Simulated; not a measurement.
# Property card for two-dimensional VN4Si2

VN₄Si₂:
```yaml
crystal:
  lattice:
    - [2.88424, 0.00000, 0.00000]
    - [-1.44212, 2.49782, 0.00000]
    - [0.00000, 0.00000, 40.00000]
  atoms:
    - { symbol: N, position: [0.33333, 0.66667, 0.41397] }
    - { symbol: Si, position: [0.66667, 0.33333, 0.42709] }
    - { symbol: N, position: [0.66667, 0.33333, 0.47086] }
    - { symbol: V, position: [0.00000, 0.00000, 0.50000] }
    - { symbol: N, position: [0.66667, 0.33333, 0.52914] }
    - { symbol: Si, position: [0.66667, 0.33333, 0.57291] }
    - { symbol: N, position: [0.33333, 0.66667, 0.58603] }
```
The run is spin-polarised; directions of the spins, atom by atom: 0 0 0 ↑ 0 0 0.
The layer is periodic in x and y and isolated along z.

Method: DFT-PBE with PAW potentials. Lattice and atoms are relaxed at this level; other levels are named.

Structure:

* **In-plane lattice**: a = 2.884 Å
* **Distance between the outermost nuclei**: 6.88 Å

Electronic structure:

Electronic character: metallic
Work function: 5.47 eV

Magnetism:

- Magnetic order: ferromagnetic
- Net moment: 0.14 μB per atom

Space group P-6m2 (MA2Z4 (prismatic core, outer Z over the empty site)-type). The layer was typed in or built on a layer type; whether it exists free-standing was not checked. Symmetry was held in the PBE relaxation; whether a distortion lowers the energy is not shown. Magnetic state: ferromagnetic, chosen from 2 collinear starts compared on coarse meshes (ties went to the first, and starts can fall back to one state), not a proven ground state. No Hubbard U is applied.

Potentials: the later of the program's two PAW sets.
